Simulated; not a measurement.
The relaxed structure here is a generated cell of Pt: the first start was made by placing the elements on the sites of a structure type, and the end was not matched to a known phase here, so it may be hypothetical. Known forms of Pt include space group No. 225.

One stationary structure of Pt. Computed with PBE (plane waves to 420 eV, PAW, scalar-relativistic).

```xyz
3
Lattice="4.5307 0.0000 0.0000 -2.2654 3.9237 0.0000 0.0000 0.0000 2.7035" Properties=species:S:1:pos:R:3 pbc="T T T"
Pt     0.0000     0.0000     0.0000
Pt     0.0000     2.6158     1.3518
Pt     2.2654     1.3079     1.3518
```

### Question
Find the space group and the Wyckoff positions (tolerance 0.01 Å).

### Answer
Space group P6/mmm (No. 191); a = b = 4.531 Å, c = 2.704 Å, α = β = 90.00°, γ = 120.00°

```
atom  site  symmetry       x       y       z
----  ----  --------  ------  ------  ------
Pt      1a     6/mmm  0.0000  0.0000  0.0000
Pt      2d      -6m2  0.3333  0.6667  0.5000
```

### Question
Give the shortest distances between elements (the closest pairs, up to four, under 3.6 Å).

### Answer
Pt–Pt 2.62 Å.

| Property | Value |
|---|---|
| Volume per atom | 16.02 Å³ |
| Density | 20.22 g/cm³ |
| Band gap | zero (metallic) |
| Density of states at the Fermi level | about 2.2 states/eV/atom (0.05 eV Fermi–Dirac broadening, 12×12×17 k-mesh) |

No spin polarisation in the result.

The run could not lower the symmetry of its start; a shaken copy of this end point relaxes with PBE to I4/mmm (No. 139), 0.14 eV/atom lower.
